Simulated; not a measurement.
In2O3 (corundum, R-3c) at seven volumes, the unnamed program at the r²SCAN level (PAW), shape and atoms relaxed at each. One row is withheld.

```json
[
 {"V (Å³/atom)": "11.605", "P (GPa)": "19.56", "gap on the k-mesh (eV)": "2.36"},
 {"V (Å³/atom)": "11.987", "P (GPa)": "12.11", "gap on the k-mesh (eV)": "2.18"},
 {"V (Å³/atom)": "12.370", "P (GPa)": "?", "gap on the k-mesh (eV)": "?"},
 {"V (Å³/atom)": "12.752", "P (GPa)": "0.00", "gap on the k-mesh (eV)": "1.80"},
 {"V (Å³/atom)": "13.135", "P (GPa)": "-4.82", "gap on the k-mesh (eV)": "1.61"},
 {"V (Å³/atom)": "13.517", "P (GPa)": "-8.93", "gap on the k-mesh (eV)": "1.41"},
 {"V (Å³/atom)": "13.900", "P (GPa)": "-12.42", "gap on the k-mesh (eV)": "1.23"}
]
```

Problem. Fit the shown pressures and predict the withheld one.

Solution. P = (3/2)B₀(x^(7/2) − x^(5/2))[1 + (3/4)(B′ − 4)(x − 1)] with x = (V₀/V)^(2/3). Least squares on the six rows gives V₀ = 12.752 Å³/atom, B₀ = 172 GPa, B′ = 4.03. At V = 12.370, x = 1.0205 and P = 5.56 GPa. The run itself gave 5.62 GPa.

Problem. Do the same for the gap.

Solution. A parabola in y = ln(V/V₀) gives E_g = 1.80 + (-6.3)y + (-4)y² eV; at y = -0.0304 that is 1.99 eV. The run gave 2.00 eV.

The first step of the workflow began from a Materials Project structure, measured or hypothetical; the Crystallography Open Database files this formula in space group No. 167, but the cells were not matched. It is not the phase usual at ambient conditions (space group No. 206). The cell was relaxed with r²SCAN under the symmetry of its start; its stability against distortions is not shown here. Scalar-relativistic: spin–orbit coupling is off unless named, which matters more the heavier the elements.

Potentials: the later of the program's two PAW sets.
